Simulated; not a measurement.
A run. Input:

Input:
```yaml
crystal:
  lattice:
    - [4.1309132926, 0.0, 0.0]
    - [-2.0654566463, 3.5774758522, 0.0]
    - [0.0, 0.0, 6.8113592291]
  atoms:
    - { symbol: Cu, position: [0.6666666667, 0.3333333333, 0.8736077332] }
    - { symbol: Cu, position: [0.3333333333, 0.6666666667, 0.3736077332] }
    - { symbol: I, position: [0.6666666667, 0.3333333333, 0.5013922668] }
    - { symbol: I, position: [0.3333333333, 0.6666666667, 0.0013922668] }
kpoints:
  mp_grid: { grid: [8, 8, 4] }
  band_path:
    path:
      - [[0.0, 0.0, 0.0], [0.5, 0.0, 0.0], [0.3333333333, 0.3333333333, 0.0], [0.0, 0.0, 0.0], [0.0, 0.0, 0.5], [0.5, 0.0, 0.5], [0.3333333333, 0.3333333333, 0.5], [0.0, 0.0, 0.5]]  # Γ-M-K-Γ-A-L-H-A
      - [[0.5, 0.0, 0.5], [0.5, 0.0, 0.0]]  # L-M
      - [[0.3333333333, 0.3333333333, 0.5], [0.3333333333, 0.3333333333, 0.0]]  # H-K
      - [VBM, CBM]
    npoints: 12
basis: { xc_grid: 2 }
hamiltonian:
  xc: lda
  pseudopotentials: { kind: paw }
scf:
  n_extra_bands: 8
  convergence: { dr2_threshold: 0.0000000001 }
  occupations: { method: fixed }
checkpoint: { write: static.run }
output:
  forces: true
  stress: true
  eigenvalues: true
  cutoff_correction: 700 eV
  dos:
    e_range: [-15.0, 12.0]
    de: 0.05
    nscf_kmesh: { grid: [12, 12, 6] }
    projected: { site_lists: { cell: [Cu, I] } }
```

Output (shortened):

```
Pseudopotential: Cu, paw, valence charge 19
Pseudopotential: I, paw, valence charge 17
Functional definition: SPW92
Crystal: 4 atoms, lattice volume = 100.660 Å³
Basis set: ecut = 420 eV, 1967 PW (Γ), exchange–correlation on 60×60×96 points (8 copies of the dense FFT grid, shifted against one another)
Bands: 44, of which v1, the nominal top of the filled ones, is band 36 counted from 1 (35 counted from 0)
Symmetry: 12 space group operations
Space group: P63mc (ITA 186), of the structure as read, at distance tolerance 4.7e-5 Å
k-points: 30 of 256 (time reversal used)
SCF iter   1: F=—  HF=-27823.606360 eV  |F-HF|=—  |Δ(HF+E_count)|=         —  Δρ=1.13e-2  dr2=5.62e-2  ethr=1.77e-3  ⟨swp⟩=5.0  Hψ=4534  notcnv=0  defer=174
preconditioner: auto → Resta (q_TF=auto, 2.580 Å⁻¹)
SCF iter   2: F=—  HF=-27823.602997 eV  |F-HF|=—  |Δ(HF+E_count)|=   3.36e-3  Δρ=7.07e-3  dr2=3.42e-2  ethr=7.81e-5  ⟨swp⟩=2.0  Hψ=2701  notcnv=0  defer=179
SCF iter   3: F=—  HF=-27823.592015 eV  |F-HF|=—  |Δ(HF+E_count)|=   1.10e-2  Δρ=2.56e-3  dr2=2.77e-3  ethr=4.74e-5  ⟨swp⟩=2.0  Hψ=1708  notcnv=0  defer=180
SCF iter   4: F=—  HF=-27823.591517 eV  |F-HF|=—  |Δ(HF+E_count)|=   4.98e-4  Δρ=3.11e-4  dr2=7.50e-5  ethr=3.85e-6  ⟨swp⟩=2.0  Hψ=1832  notcnv=0  defer=180
SCF iter   5: F=—  HF=-27823.591525 eV  |F-HF|=—  |Δ(HF+E_count)|=   7.73e-6  Δρ=1.02e-4  dr2=1.26e-5  ethr=1.04e-7  ⟨swp⟩=2.9  Hψ=2075  notcnv=0  defer=177
SCF iter   6: F=—  HF=-27823.591518 eV  |F-HF|=—  |Δ(HF+E_count)|=   7.09e-6  Δρ=4.77e-5  dr2=1.89e-6  ethr=1.75e-8  ⟨swp⟩=2.3  Hψ=1795  notcnv=0  defer=176
SCF iter   7: F=—  HF=-27823.591532 eV  |F-HF|=—  |Δ(HF+E_count)|=   1.43e-5  Δρ=1.87e-5  dr2=3.19e-7  ethr=2.63e-9  ⟨swp⟩=3.0  Hψ=2314  notcnv=0  defer=175
SCF iter   8: F=—  HF=-27823.591532 eV  |F-HF|=—  |Δ(HF+E_count)|=   1.03e-9  Δρ=3.91e-6  dr2=1.92e-8  ethr=4.44e-10  ⟨swp⟩=2.5  Hψ=1729  notcnv=0  defer=175
SCF iter  11: F=-27823.591532 eV  HF=-27823.591532 eV  |F-HF|=3.64e-12  |Δ(HF+E_count)|=  2.55e-11  Δρ=1.38e-7  dr2=1.62e-11  ethr=1.00e-12  ⟨swp⟩=13.2  Hψ=7290  notcnv=0
SCF 1 converged in 11 iterations: F = -27823.591532 eV  dr2 = 1.62e-11
NSCF: frozen V_eff on 28 k-points
NSCF: frozen V_eff on 28 k-points
NSCF: frozen V_eff on 18 k-points
NSCF: frozen V_eff on 3 k-points
NSCF: frozen V_eff on 3 k-points
NSCF: frozen V_eff on 3 k-points
NSCF: frozen V_eff on 3 k-points
NSCF: frozen V_eff on 3 k-points
NSCF: frozen V_eff on 124 k-points
NSCF: frozen V_eff on 76 k-points
SCF converged after 11 iterations
Free energy (F): -27823.591532 eV
Harris-Foulkes:  -27823.591532 eV  (|F-HF|=3.64e-12)
Internal energy: -27823.591532 eV  (E = F + TS)
E sigma→0 (E₀):  -27823.591532 eV
Estimated correction to a cutoff of 700 eV: -0.008583 eV
Fermi energy:    9.340398 eV
--- Per-component energies (eV) ---
  E_band       = -1668.242544
  E_kinetic    = 985.296464
  E_local      = -14794.274527  (includes V_loc(G=0)·N_el)
  E_nonlocal   = 641.515928
  E_hartree    = 6884.293483
  E_xc         = -430.918698
  E_vxc        = -486.096313  (∫ρ·V_xc dr)
  E_paw        = -12528.264513  (= ΣΔE_a)
  E_vpaw       = -1783.271960  (= ΣTr[D̂ρ^β])
  E_aug_tail   = 0.000529  (compensation charges beyond the density's cutoff)
  E_ewald      = -8583.701947
  E_core_change = 2.461750  (= ΣΔE_core)
  E_smearing   =  0.000000  (= −TS)
  E_closure    = 0.000000  (closes the sum)
  Σ components = -27823.591532   (vs F -27823.591532, Δ=0.00e0)
  [band-id]    e_kinetic+e_local+e_nonlocal+2·e_hartree+e_vxc+e_vpaw+e_augmentation_tail = -1668.242914   (vs E_band -1668.242544, Δ=-3.70e-4)
--- Forces (eV/Å), atoms counted from 1 ---
  atom   1  Cu     0.00000000     0.00000000    -0.00081307
  atom   2  Cu     0.00000000     0.00000000    -0.00081307
  atom   3  I      0.00000000     0.00000000     0.00081361
  atom   4  I      0.00000000     0.00000000     0.00081361
  max |Σ_I F_I| component: 1.07e-6 eV/Å
--- Stress (GPa, compression-positive) ---
        0.000699       0.000000       0.000000
        0.000000       0.000699       0.000000
        0.000000       0.000000      -0.001556
  P = ⅓ Tr σ = -0.0001 GPa (-0.001 kbar)
--- Band table (eV; the first three rows and the last of 30) ---
  k-point 0: bands = ["-101.8048", "-101.8048", "-59.6584", "-59.6583", "-59.6549", "-59.6549", "-59.6549", "-59.6549", "-36.5224", "-36.5224", "-36.5192", "-36.5192", "-36.5189", "-36.5189", "-36.5116", "-36.5116", "-36.5112", "-36.5112", "-5.2982", …
  k-point 1: bands = ["-101.8048", "-101.8048", "-59.6583", "-59.6583", "-59.6549", "-59.6549", "-59.6549", "-59.6549", "-36.5224", "-36.5223", "-36.5191", "-36.5191", "-36.5190", "-36.5190", "-36.5115", "-36.5115", "-36.5113", "-36.5113", "-5.2078", …
  k-point 2: bands = ["-101.8048", "-101.8048", "-59.6583", "-59.6583", "-59.6549", "-59.6549", "-59.6549", "-59.6549", "-36.5223", "-36.5223", "-36.5190", "-36.5190", "-36.5190", "-36.5190", "-36.5114", "-36.5114", "-36.5114", "-36.5114", "-4.9740", …
  k-point 29: bands = ["-101.8048", "-101.8048", "-59.6583", "-59.6583", "-59.6549", "-59.6549", "-59.6549", "-59.6549", "-36.5219", "-36.5219", "-36.5191", "-36.5191", "-36.5189", "-36.5189", "-36.5113", "-36.5113", "-36.5111", "-36.5111", "-4.4036", …
```

Cost: roughly 70 core-seconds on shared cores.

Space group P6_3mc (wurtzite). The workflow started from a Materials Project entry (that database holds measured and hypothetical structures alike); the Crystallography Open Database files this formula in space group No. 186, but the cells were not matched. It is not the phase usual at ambient conditions (space group No. 216). The cell was relaxed with LDA under the symmetry of its start; phonons on a q-mesh show no instability. No spin polarisation was allowed. Spin–orbit coupling is left out wherever it is not named.

Potentials: the later of the program's two PAW sets.

The program is a plane-wave DFT code.
